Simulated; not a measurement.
One stationary structure of AlAs. Method: PBEsol (plane waves to 420 eV, PAW, scalar-relativistic).

```cif
data_AlAs
_chemical_formula_sum 'Al1 As1'
_space_group_name_H-M_alt 'P 1'
_space_group_IT_number 1
_cell_length_a 3.71056
_cell_length_b 3.71056
_cell_length_c 3.71056
_cell_angle_alpha 60.000
_cell_angle_beta 60.000
_cell_angle_gamma 60.000
loop_
_space_group_symop_operation_xyz
  'x, y, z'
loop_
_atom_site_label
_atom_site_type_symbol
_atom_site_fract_x
_atom_site_fract_y
_atom_site_fract_z
_atom_site_occupancy
Al1 Al 0.50000 0.50000 0.50000 1
As1 As 0.00000 0.00000 0.00000 1
```

**Question.** Determine the symmetry and give the standard cell with its independent sites.

**Answer.** Space group Fm-3m (No. 225); a = b = c = 5.2475 Å, α = β = γ = 90.00°

```
atom  site  symmetry       x       y       z
----  ----  --------  ------  ------  ------
Al      4b      m-3m  0.5000  0.5000  0.5000
As      4a      m-3m  0.0000  0.0000  0.0000
```

This is the rock salt type.

**Question.** Give the shortest distances between elements (the closest pairs, up to four, under 3.6 Å).

**Answer.** Al–As 2.62 Å.

| Item | Result |
|---|---|
| Volume per atom | 18.06 Å³ |
| Band gap | zero (metallic) |
| Density of states at the Fermi level | about 0.45 states/eV/atom (0.05 eV Fermi–Dirac broadening, 15×15×15 k-mesh) |

No spin polarisation in the result.

The run could not lose the symmetry of its start; a randomly shaken copy of 4 atoms returns to this structure.

The first start was generated by placing the elements on the sites of a structure type. Materials Project lists a structure of AlAs in the same space group, Fm-3m (No. 225); the sites were not compared with it, nor with measured phases. Known forms of AlAs include space group No. 216.
